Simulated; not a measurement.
Co₃CuB:
```xyz
5
Lattice="3.7809 0.0000 0.0000 0.0000 3.7809 0.0000 0.0000 0.0000 3.7809" Properties=species:S:1:pos:R:3 pbc="T T T"
Co     1.8905     1.8905     0.0000
Co     0.0000     1.8905     1.8905
Co     1.8905     0.0000     1.8905
Cu     0.0000     0.0000     0.0000
B      1.8905     1.8905     1.8905
```
The run is spin-polarised; directions of the spins, atom by atom: ↑ ↑ ↑ 0 0.

Relaxed with r²SCAN. Special points in fractions of this cell's reciprocal vectors: Γ (0.000, 0.000, 0.000); X (0.000, 0.500, 0.000); M (0.500, 0.500, 0.000); R (0.500, 0.500, 0.500).

Q: List the band energies nearest the Fermi level at these points for DFT-r²SCAN with PAW potentials.

A: In eV from the Fermi level; about four levels below and three above (degenerate sets whole), none deeper than 8.9 eV; points with the same levels are listed once.

```csv
k,below,above
Γ ↑,-1.56 -1.56 -1.56 -1.52 -1.52 -1.07,5.19 7.04 7.04
X ↑,-1.62 -1.62 -1.57 -1.56,1.48 1.48 5.44
M ↑,-0.74 -0.46 -0.46 -0.35,3.04 7.76 7.76
R ↑,-1.40 -1.40 -1.40 -0.65 -0.65 -0.65,2.31 2.31 2.31
Γ ↓,-1.26 -1.26 -0.72 -0.72,0.00 1.02 1.02 1.02
X ↓,-1.34 -0.95 -0.88 -0.62,0.45 0.45 0.92
M ↓,-1.07 -0.99 -0.69 -0.69,0.03 0.15 1.09
R ↓,-0.82 -0.82 -0.82 -0.48 -0.48 -0.48,0.63 0.63 0.63
```

Space group Pm-3m (anti-perovskite). The start of the workflow was typed in or built on a structure type; neither database checked (COD, Materials Project) lists it. Its standing as an ambient phase is unchecked. The r²SCAN relaxation kept the symmetry of its start; its stability against distortions is not shown here. Spin order of the final state: ferromagnetic, chosen from 4 collinear starts compared on coarse meshes (ties went to the first, and starts can fall back to one state), not a proven ground state. Its formation energy is positive at this level, so the cell may be metastable or incomplete. Other orbital occupations within this spin state were not tried.

Potentials: the earlier of the program's two PAW sets. The files were generated under PBE; for other functionals the program regenerates the frozen cores, and for LDA and PBEsol the local potential too.
